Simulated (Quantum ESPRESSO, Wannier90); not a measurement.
Tight-binding from DFT: TaS₂ monolayer

```
begin unit_cell_cart
ang
    3.3376302735    0.0000000000    0.0000000000
   -1.6688151367    2.8904726053    0.0000000000
    0.0000000000    0.0000000000   17.1014286430
end unit_cell_cart
begin atoms_frac
Ta  -0.3333333333  0.3333333333 -0.0000440362
S    0.0000000000  0.0000000000 -0.0906774723
S    0.0000000000  0.0000000000  0.0906774723
end atoms_frac
```

Structure: Materials Project mp-10014, symmetrised, not relaxed again. Computed values, not measurements, from PBEsol: Quantum ESPRESSO (norm-conserving PseudoDojo potentials, cutoff 47 Ry, no spin polarisation, no spin-orbit coupling) on a Γ-centred 12×12×1 mesh, then Wannier90. Density: 12×12×1 mesh, cold smearing 0.01 Ry. The layer is cut from the bulk entry, unrelaxed, and repeats every 17.1 Å along c. Spin-orbit coupling is left out although heavy elements are present.

A tight-binding model is made by disentanglement and projection with no localisation steps (num_iter = 0), so the 11 orbitals stay atom-like: hydrogen-like Ta: d; S: p, axes along x, y, z; frozen window up to 1.50 eV relative to the Fermi level. It follows pw.x to 0.4 meV rms for states up to 1.0 eV relative to the Fermi level. Matrix elements depend on this choice of orbitals and windows.

### Question
What are the on-site energies relative to the Fermi level, and how fast do the hoppings decay?

### Answer
| atom | orbitals | energy (eV) |
|---|---|---|
| Ta1 | dz2 | 0.99 |
| Ta1 | dxz dyz | 2.13 |
| Ta1 | dx2-y2 dxy | 1.05 |
| S2 | pz | -1.62 |
| S2 | px py | -1.56 |
| S3 | pz | -1.62 |
| S3 | px py | -1.56 |

```csv
distance of the centres (Å),largest modulus (eV)
2–3,1.7
3–4,1.1
4–5,0.21
5–6,0.094
6–7,0.063
7–8,0.010
8–9,0.0097
9–10,0.0073
10–11,0.0072
11–12,0.0027
12–13,0.00073
```
